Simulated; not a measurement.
# From formation energies to a reaction energy: CdSiO2

Theory: DFT PBE, scalar-relativistic, plane waves, PAW. Settings: cutoff 420 eV, Γ-centred meshes spaced at most about 0.3 Å⁻¹, and about 0.25 Å⁻¹ or finer for metals (2π included), Gaussian smearing. No spin polarisation.

Energies over the elements count from the elements' standard structures at the same level (O₂ as a molecule), with no fitted energy shifts.

These are static total energies at zero pressure. No dispersion correction is applied, so the spacing and binding between layers, chains or molecules are poorly described (CdSiO2 R-3m).

A trial structure of CdSiO2 (reached from: close-packed anion layers stacked AB, repeated with a shift to C; relaxed: space group R-3m (No. 166), a = 2.753 Å, c = 33.400 Å) has a formation energy of -1.744 eV/atom. At its composition the lowest mixture among the elements and 9 reference phases computed alike (known compounds that weren't computed, and may change it: SiO3) consists of these:

```
       phase   source  ΔE_f (eV/atom)
  Cd (solid)  element          -0.006
SiO2 (I-42d)      COD          -2.786
```

The lowest database cell of Cd (-0.006) lies slightly below the reference, hence the non-zero entry.

Problem. Write the balanced decomposition and find its energy per atom, per formula unit and per mole of formula units.

Solution. Balancing Cd, Si and O gives CdSiO2 → Cd + SiO2. The left side holds 4 atoms, and the products take 1/4 (Cd) and 3/4 (SiO2) of them. The mixture therefore lies at 1/4 × (-0.006) + 3/4 × (-2.786) = -2.091 eV/atom. The reaction energy is -2.091 − (-1.744) = -0.347 eV/atom. Times 4 atoms that is -1.388 eV per CdSiO2, and times 96.485 it is -134 kJ per mole of CdSiO2. Decomposition is downhill, so the trial structure is unstable against this mixture.
